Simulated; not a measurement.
## Alloying As$_{2}$Ru with Pb

Theory: DFT PBE, scalar-relativistic, plane waves, PAW. Settings: 420 eV cutoff, 8×6×8 k-mesh, Gaussian smearing of 0.10 eV, no spin polarisation.

Reference structure (relaxed):

```
CELL_PARAMETERS angstrom
0.00000 0.00000 -6.02030
0.00000 -6.23893 0.00000
-5.48292 0.00000 3.01015
ATOMIC_POSITIONS crystal
As 0.41452 0.63459 0.82904
As 0.91452 0.63459 0.82904
As 0.08548 0.36541 0.17096
As 0.58548 0.36541 0.17096
As 0.91452 0.86541 0.32904
As 0.41452 0.86541 0.32904
As 0.08548 0.13459 0.67096
As 0.58548 0.13459 0.67096
Ru 0.00000 0.00000 0.00000
Ru 0.50000 0.00000 0.00000
Ru 0.00000 0.50000 0.50000
Ru 0.50000 0.50000 0.50000
```

Pb takes some of the 4 Ru sites (atoms counted from 1 in the order above); cell and atoms are relaxed within the symmetry of each ordered start. The mixing energy is per mixed site over the two end members in this structure and cell, which needn't be the stable phases, so a gain doesn't show that the mixture is stable. These are small ordered cells, not random alloys. Gaps are Kohn–Sham gaps over the whole zone.

Spin-orbit coupling is left out, which matters for the bands and energies of heavy elements.

```csv
x(Pb),sites with Pb,ΔH_mix (meV/site),V (Å³/atom),excess V (%),space group,gap (eV)
0.000,none,0.0,17.16,0.00,Pnnm (58),0.45
0.250,12,433.8,19.38,-1.70,C2/m (12),metal
0.500,10 11,495.9,21.94,-1.43,P2_1/c (14),metal
0.500,11 12,516.1,21.58,-3.07,P2/m (10),metal
0.750,9 11 12,373.7,24.38,-1.75,C2/m (12),metal
1.000,all,0.0,27.36,0.00,Pnnm (58),metal
```

Time and hardware: 7 of the runs behind this (inputs of 12 atoms) took 71 s to 12 min of wall time each (median 6.7 min), on 2 threads (processor not recorded). The program was a development build.
